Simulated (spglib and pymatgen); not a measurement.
# ZnCu₂SnSe₄ in I-42m

Space group I-42m (No. 121); a = 5.7577 Å, b = 5.7577 Å, c = 11.5208 Å, α = 90.00°, β = 90.00°, γ = 90.00°

```csv
atom,site,symmetry,x,y,z
Zn,2a,-42m,0.0000,0.0000,0.0000
Cu,4d,-4..,0.0000,0.5000,0.2500
Sn,2b,-42m,0.0000,0.0000,0.5000
Se,8i,..m,0.2591,0.2591,0.3648
```

Problem. How many optical modes are there at Γ, of which symmetry, and which show in IR and Raman spectra?

Solution. Point group -42m, 8 atoms in the primitive cell, 24 modes. Γ = 2A1 + A2 + 2B1 + 5B2 + 7E. Acoustic: B2 + E. IR active: 4B2 + 6E. Raman active: 2A1 + 2B1 + 4B2 + 6E. Silent: A2. (Labels as in phonopy's character tables, standard setting.)

Problem. Can this crystal be polar, piezoelectric or chiral, and how many independent tensor components has it?

Solution. 
| Quantity | Result |
|---|---|
| Point group | -42m |
| Centre of inversion | no |
| Chiral (Sohncke) group | no |
| Spontaneous polarisation | forbidden |
| Dielectric tensor | 2 independent; non-zero ε11, ε22, ε33 |
| Piezoelectric tensor | 2 independent; non-zero d14, d25, d36 |
| Elastic tensor | 6 independent; non-zero C11, C12, C13, C22, C23, C33, C44, C55, C66 |

(Cartesian frame: a along x, b in the xy plane; Voigt indices.)

The structure is the DFT-relaxed one (GGA, GGA+U or r2SCAN) of Materials Project entry mp-16564. (spglib and pymatgen; tolerance 0.01 Å.)
